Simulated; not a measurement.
LuC in the antiNiAs structure

The computed numbers are results of PBE, scalar-relativistic (no spin polarisation) in a plane-wave PAW code at 420 eV, 10×10×8 k-mesh, Gaussian smearing of 0.05 eV. The datasets are the program's generated set soft_2.

```
Lu C
1.0
     3.59360    0.00000    0.00000
    -1.79680    3.11215    0.00000
     0.00000    0.00000    5.28842
Lu C
2 2
Direct
  0.33333 0.66667 0.25000
  0.66667 0.33333 0.75000
  0.00000 0.00000 0.00000
  0.00000 0.00000 0.50000
```

The cell came from substitution into a structure type; no database entry of this phase was matched, which doesn't show that none exists.

The cell above was scaled in volume, and shape and atoms were relaxed at each volume within its symmetry. Energies are counted from the cell above.

The cell is relaxed to zero pressure at this level.

| V (Å³/atom) | ΔE (meV/atom) | P (GPa) |
| --- | --- | --- |
| 13.97 | 20.8 | 8.6 |
| 14.19 | 10.7 | 6.0 |
| 14.49 | 2.6 | 2.9 |
| 14.79 | 0.0 | 0.0 |
| 15.08 | ? | ? |
| 15.38 | 9.4 | -4.9 |
| 15.82 | 27.5 | -8.0 |
| 16.26 | 53.6 | -10.7 |

**Question.** Fill in the withheld row.

**Answer.** ΔE (meV/atom): 2.4, P (GPa): -2.6.

**Question.** What do the points give for the equilibrium volume, the bulk modulus and its pressure derivative (third-order Birch–Murnaghan)?

**Answer.** V0 = 14.79 Å³/atom, B0 = 136 GPa, B0′ = 4.0.

B0·V0 = 135.9 GPa × 14.79 Å³ = 12.54 eV/atom sets the scale: near the minimum ΔE ≈ ½ B0 V0 x², with x = V/V0 − 1, and a pressure of 1.4 GPa squeezes the volume by about 1 %. At the ends of the curve: x = −5.5 % predicts 18.9 meV/atom and the run gives 20.8; x = +10.0 % predicts 62.8 meV/atom and the run gives 53.6. The lopsidedness is anharmonic: atoms resist being pushed together more than being pulled apart.

These numbers lack spin–orbit coupling. The run is a metal.

Wall-clock times with 4 atoms in the input, where recorded: PBE fixed-volume relaxation (7 runs), 11 to 25 s each; PBE single point, 33 s. They ran on 2 threads of Arm Neoverse V1. Launch command: `dft run input.yaml --threads 2 --pin off --max-ram 2662MiB --backend cpu --events-out ev --progress --plain --runs-dir out`. The times give a sense of scale, and aren't a controlled comparison. The hosts were shared, and the program was a development build.
